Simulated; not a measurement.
The slice is one period of a {100} plane through atoms; its size isn't given.

All values below come from r2SCAN (plane waves to 500 eV, PAW, scalar-relativistic). These are valence fields of a PAW run, semicore shells included where kept as valence: close to a nucleus they are smooth pseudo fields.

```
|99876421000001246789|
|98875421100011245788|
|87764321111111234677|
|66543222344432223456|
|44432234667664322344|
|32222356888886532222|
|11112468999998642111|
|00113689999999863110|
|00014689999999864100|
|00014789998999874100|
|00014689999999864100|
|00113689999999863110|
|11112468999998642111|
|32222356888886532222|
|44432234667664322344|
|66543222344432223456|
|87764321111111234677|
|98875421100011245788|
|99876421000001246789|
|99986431000001346899|
```
Scale: ten equal steps from -0.64 (start of '0') to 0.65 (end of '9'), in the order '0123456789'. Values: log₁₀ of the valence density in e/Å³. The map has 20 points along u (one character each, u = 0 at the left) and 20 along v (v = 0 in the bottom row). The scale is logarithmic, as a density can span decades between atoms and voids.

```
|xxxxxx999999774411000000114477999999xxxx|
|xxxx8899998855220000000000225588999988xx|
|8899999999662200000000000000226699999999|
|9999999966220000112233221100002266999999|
|9999886622000011446677664411000022668899|
|7777552200002255778899887755220000225577|
|4444220000115577888888888877551100002244|
|221100001144778877xxxxxx7788774411000011|
|1100000022668888xxxxxxxxxx88886622000000|
|1100000033779988xxxxxxxxxx88997733000000|
|1100000022668888xxxxxxxxxx88886622000000|
|221100001144778877xxxxxx7788774411000011|
|4444220000115577888888888877551100002244|
|7777552200002255778899887755220000225577|
|9999886622000011446677664411000022668899|
|9999999966220000112233221100002266999999|
|8899999999662200000000000000226699999999|
|xxxx8899998855220000000000225588999988xx|
|xxxxxx999999774411000000114477999999xxxx|
|xxxxxx889999774422111111224477999988xxxx|
```
Scale: ten equal steps from 0.13 (start of '0') to 0.81 (end of '9'), in the order '0123456789'. Values: electron localisation function (ELF). The map has 20 points along u (two characters each, u = 0 at the left) and 20 along v (v = 0 in the bottom row). Points within 0.4 Å of a nucleus are blanked (x), as the pseudised field means little there.

Which relaxed crystal do these maps come from?
A. hypothetical FeGe (rock salt)
B. TaN (rock salt)
C. MgS (rock salt)

B, TaN (rock salt). Atoms on the slice: N at (0.00, 0.00); Ta at (0.50, 0.50)

All were relaxed with their symmetry unable to fall. FeGe was placed on the rocksalt prototype; in this space group it isn't among the measured cells at hand, so it is a hypothetical phase, unless it forms under other conditions; the measured ambient cells at hand have space group No. 198. Relaxed FeGe ends ferromagnetic. Spin-orbit coupling is left out. TaN is run without spin polarisation. This is a high-temperature form of TaN. The magnetic order is the one the run started from; other orders were not tried. (This holds for the magnetic or f-shell members.)
